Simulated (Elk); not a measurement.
An Elk run on MoPd with settings drawn from a wide range, so not all are converged; totals and levels move with the basis, and no second program has checked them. The calculation used Elk 11.2.3 with local patches, DFT, PBE, all-electron APW+lo, Dirac cores, scalar-relativistic bands. Elk's input is in atomic units.

Command: `OMP_NUM_THREADS=1 elk` The run took about 53 s on 1 thread of a shared machine.

```
tasks
  0
  110
  115
  33
  43
  53

xctype
  20

rgkmax
  7.5

gmaxvr
  14

lmaxapw
  9

lmaxo
  8

lmaxi
  2

nrmtscf
  2

nempty
  6

epspot
  1e-06

epsengy
  1e-05

maxscl
  100

swidth
  0.008

stype
  0

lradstp
  4

mixtype
  3

hmaxvr
  4

tforce
  .true.

lorbcnd
  .true.

sppath
  './'

avec
  2.62231240864 1.51399277503 8.77734544308
  -2.62231240864 1.51399277503 8.77734544308
  0.00000000000 -3.02798555005 8.77734544308

atoms
  2
  'Mo.in'
  1
  0.000000000000 0.000000000000 0.000000000000   0.000 0.000 0.000
  'Pd.in'
  1
  0.500000000000 0.500000000000 0.500000000000   0.000 0.000 0.000

ngridk
  7 7 7

plot3d
  0 0 0
  1 0 0
  0 1 0
  0 0 1
  25 25 25
```

Muffin-tin radii in the species files: Pd 2.41, Mo 2.41 bohr.

Structure from Materials Project entry mp-1221422 (possibly hypothetical), not relaxed further.

Spin polarisation is left out, and whether a magnetic state lies lower isn't shown here.

Question: What does the run give?

Answer: It converged; total energy -9096.6227 Ha, charge error 0.0004 e; sphere charges Mo1 39.89, Pd2 44.65 e; gap none; Mo1 core levels 1s 19810.2, 2s 2794.9, 2p1/2 2570.8, 2p3/2 2464.2, 3s 473.2, 3p1/2 388.0, 3p3/2 370.4, 3d3/2 219.8, 3d5/2 216.5 eV below the Fermi level; 19 SCF iterations.
